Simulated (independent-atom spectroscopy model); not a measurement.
# Electron backscattering and penetration of Ba₂CuP₂O₉

Material: Ba₂CuP₂O₉, density 4.365 g/cm³ (from a DFT-relaxed cell). Monte Carlo simulation with 6000 electron tracks, free-atom Dirac elastic cross sections and the Joy-Luo stopping power; no straggling, secondaries or channelling.

Beam tilt 60° from the normal.

```tsv
beam (keV)	backscatter coefficient	mean exit energy / beam energy	depth holding 99 % of tracks (nm)	median deposition depth (nm)	radius holding 90 % of exits (nm)
3	0.46	0.72	91	21	60
20	0.50	0.78	1900	500	1200
25	0.51	0.78	2700	720	1700
```

Run: 1.4 s of CPU time on 1 thread of Intel(R) Xeon(R) Processor @ 2.60GHz (shared host), peak memory 0.87 GiB.
